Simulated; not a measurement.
**GdO in the rocksalt structure**

Method: PBE, scalar-relativistic; collinear spin; PAW, 420 eV, Γ-centred 12×12×6 mesh, 0.05 eV Gaussian smearing. The datasets are the program's generated set soft_2.

```xyz
4
Lattice="0.0000 2.4520 2.4520 2.4520 0.0000 2.4520 4.9040 4.9040 0.0000" Properties=species:S:1:pos:R:3 pbc="T T T"
Gd    2.4520    2.4520    2.4520
O     0.0000    0.0000    0.0000
Gd    4.9040    4.9040    2.4520
O     2.4520    2.4520    0.0000
```

The start was a prototype's sites filled with these elements. The Crystallography Open Database lists the compound in space group F-43m, so this is a trial structure.

Magnetic state: antiferromagnetic, site spin moments Gd 6.76, -6.76 μB.

The run above is the reference. The same cell was run again with other input settings; several of them aren't fit for production, so the rows show the settings' effect and aren't properties of the material.

```tsv
keys changed	outcome	ΔE (meV/atom)	P (GPa)	gap on the mesh (eV)	cell moment (μB)	largest force component (eV/Å)	SCF iterations	rough core-seconds	new warnings
none (reference)	converged	0.0	0.0	metal	0.00	0.000	–	–	–
kpoints.mp_grid.grid: [12, 12, 6] → [4, 4, 2]; hamiltonian.dispersion: "d4"	converged	–	-2.6	metal	0.00	0.000	11	3	–
basis.ecutwfc: 420 → "500 eV"	converged	-3.1	0.0	metal	0.00	0.000	11	30	–
accuracy: "high"; hamiltonian.pseudopotentials: {"kind": "nc", "accuracy": "standard"}; kpoints.mp_grid.grid: [12, 12, 6] → [18, 18, 9]	refused	–	–	–	–	–	0	0.1	–
scf.n_extra_bands: 2	converged	0.0	0.0	metal	0.00	0.000	12	18	–
```

ΔE is the energy with the smearing extrapolated to zero. It is left out where the change alters the Hamiltonian or the spin treatment. The varied runs start from atomic densities (corrected by the program's trained start where that serves), with the default search for lower states unless a row changes it, while the reference went on from a saved state, so a magnet may end in another state whatever the setting.

**Question.** What happens with these changes: scf.lower_state_search: "light"; kpoints.mp_grid.grid: [12, 12, 6] → [6, 6, 3]?

**Answer.** outcome converged, ΔE (meV/atom) -13.8, P (GPa) -0.2, gap on the mesh (eV) metal, cell moment (μB) 0.00, largest force component (eV/Å) 0.000, SCF iterations 11, rough core-seconds 5.

The pair part of a dispersion correction pulls inward (a three-body part mostly pushes out), and in metals and ionic crystals with large ions it often overbinds.

3 further runs (cut off, refused for memory, with changed atoms or starts, or in doubt) are left out.

Of the reference: Without a U the 4f levels of Gd lie too near the Fermi level, so their share of the states there, and what hangs on it, is overstated. These numbers lack spin–orbit coupling. The run wasn't fully tested for a lower electronic state. Site moments are of spin, integrated over atomic spheres.

Hardware used for the timed runs behind this: 2 threads of Arm Neoverse V2. The hosts were shared, and the program was a development build.
